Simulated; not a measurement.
**Is this K2Zn3 stable against decomposition?**

Level of theory: DFT PBE, scalar-relativistic, plane waves, PAW. Settings: cutoff 420 eV, Γ-centred meshes spaced at most about 0.3 Å⁻¹, and about 0.25 Å⁻¹ or finer for metals (2π included), Gaussian smearing. No spin polarisation.

Formation energies are uncorrected and refer to the elements' standard structures at the same level.

All energies are static (0 K, no zero-point motion).

The competitors are the elements and 2 reference phases of this chemical system (from databases or known types: K3Zn, KZn13), relaxed at the same level; other known phases may be missing.

The candidate was reached from: close-packed layers stacked ABCAB.

```cif
data_structure
_symmetry_space_group_name_H-M 'P-3m1'
_symmetry_Int_Tables_number 164
_cell_length_a 4.2692
_cell_length_b 4.2692
_cell_length_c 11.3434
_cell_angle_alpha 90.000
_cell_angle_beta 90.000
_cell_angle_gamma 120.000
_cell_volume 179.05
loop_
_atom_site_label
_atom_site_type_symbol
_atom_site_symmetry_multiplicity
_atom_site_Wyckoff_symbol
_atom_site_fract_x
_atom_site_fract_y
_atom_site_fract_z
_atom_site_occupancy
K1 K 2 d 0.66667 0.33333 0.76987 1
Zn1 Zn 2 d 0.33333 0.66667 0.53301 1
Zn2 Zn 1 a 0.00000 0.00000 0.00000 1
```

Q: Is it stable, and against what?

A: Not stable. Its formation energy is 0.234 eV/atom. The lowest competing mixture at this composition is this:

```
phase      space group             source  share of atoms  ΔE_f (eV/atom)
    K                -            element          0.3538         -0.0013
KZn13  Fm-3c (No. 226)  Materials Project          0.6462          -0.075
```

The lowest database cell of K (-0.0013) lies slightly below the reference, hence the non-zero entry.

The mixture lies at -0.049 eV/atom, and the candidate lies 0.28 eV/atom above it. The candidate matches no cell in the subsets of the Crystallography Open Database and the Materials Project at hand. A phase this far over the hull is unlikely to be made.
